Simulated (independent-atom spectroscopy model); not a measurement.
k-ratios are calculated against notional pure-element standards by Monte Carlo with 8000 tracks; absorption is included, secondary fluorescence is not, and H to Be give no line.

**Question.** At 15 keV and take-off angle 52.5° a compound of density 5.616 g/cm³ gives the k-ratios Cr Kα 0.216, In Lα 0.101, Cu Kα 0.0653, Se Lα 0.499. It holds only these elements. What is its simplest formula?

**Answer.** The composition follows by iterating the matrix correction: Cr₄InCuSe₈, with mass fractions Cr 20.4 %, In 11.3 %, Cu 6.2 %, Se 62.0 %. The matrix corrections, mass fraction over k-ratio, are Cr 0.95, In 1.12, Cu 0.96, Se 1.24; the escaping fractions of the generated X-rays are Cr 0.96, In 0.87, Cu 0.98, Se 0.64.

Run: 3.9 s of CPU time on 1 thread of Intel(R) Xeon(R) Processor @ 2.60GHz (shared host), peak memory 0.87 GiB. The time includes the standards where they had not yet been cached.
